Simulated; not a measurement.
Q: Name crystals whose computed values (PBE in a plane-wave PAW code) fall in these windows: B₀ by P(V) fit (GPa) 1.6 to 2.2; gap (eV) 2.5 to 3.1; electron conductivity mass (mₑ) 0.53 to 0.66.

A: 

| crystal | B₀ by P(V) fit (GPa) | gap (eV) | electron conductivity mass (mₑ) |
|---|---|---|---|
| HgBr2, Cmc2_1 (Hg on 4a, Br on 4a, Br on 4a) | 1.9 | 2.69 | 0.60 |
Others may fit too.

Relaxed far from the usual cell of the phase: HgBr2, Cmc2_1 (Hg on 4a, Br on 4a, Br on 4a). Weakly bound layers, chains or molecules computed without a dispersion correction, so cells and soft constants are ill determined: HgBr2, Cmc2_1 (Hg on 4a, Br on 4a, Br on 4a). The cell was relaxed under the symmetry of its start. Scalar-relativistic: spin–orbit coupling is off unless named, which matters more the heavier the elements.

Potentials: the later of the program's two PAW sets.
